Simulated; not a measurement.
CdS:
```
CdS
1.0
    0.00000     2.74737     2.74737
    2.74737     0.00000     2.74737
    2.74737     2.74737     0.00000
S Cd
1 1
Direct
  0.00000   0.00000   0.00000
  0.50000   0.50000   0.50000
```

Relaxed with PBE. Special points in fractions of this cell's reciprocal vectors: Γ (0.000, 0.000, 0.000); X (0.500, 0.000, 0.500); U (0.625, 0.250, 0.625); K (0.375, 0.375, 0.750); L (0.500, 0.500, 0.500); W (0.500, 0.250, 0.750).

Q: List the band energies nearest the valence-band maximum at these points for DFT-PBE with PAW potentials.

A: In eV from the valence-band maximum; about four levels below and three above (degenerate sets whole), none deeper than 8.9 eV; … stands for higher levels left out; points with the same levels are listed once.

```csv
k,below,above
Γ,-7.59 -7.59 -7.59 -7.59 -7.59 -0.73 -0.73 -0.73,0.86 …
X,-6.67 -4.14 -2.09 -2.09,0.26 6.04 9.74
U,-6.95 -3.56 -3.45 -1.36,2.11 6.57 8.57
L,-7.39 -7.39 -4.78 0.00 0.00,3.51 5.89 5.89
W,-6.85 -3.13 -3.13 -2.81,3.37 6.69 …
```

Space group Fm-3m (rock salt). This is a known high-pressure phase of the composition, computed here at zero pressure and temperature. Symmetry was held in the PBE relaxation; its stability against distortions is not shown here. Scalar-relativistic: spin–orbit coupling is off unless named, which matters more the heavier the elements.

Potentials: the later of the program's two PAW sets.
